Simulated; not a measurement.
A starting guess for C:

```xyz
2
Lattice="0.0000 1.7850 1.7850 1.7850 0.0000 1.7850 1.7850 1.7850 0.0000" Properties=species:S:1:pos:R:3 pbc="T T T"
C      1.7850     1.7850     1.7850
C      2.6775     2.6775     2.6775
```

Question: What pressure does LDA (plane waves, PAW) find here?

Answer: -14.3 GPa.

Question: Cell and atoms are relaxed under the start's symmetry. What changes?

Answer: The volume shrinks by 3.2 % and the energy changes by -8 meV/atom; space group Fd-3m. Structure at the end of this first relaxation, on an 11×11×11 k-mesh:
```xyz
2
Lattice="0.0000 1.7657 1.7657 1.7657 0.0000 1.7657 1.7657 1.7657 0.0000" Properties=species:S:1:pos:R:3 pbc="T T T"
C      1.7657     1.7657     1.7657
C      2.6486     2.6486     2.6486
```

Symmetry was held in the LDA relaxation.

Potentials: the earlier of the program's two PAW sets. The files were generated under PBE; for other functionals the program regenerates the frozen cores, and for LDA and PBEsol the local potential too.
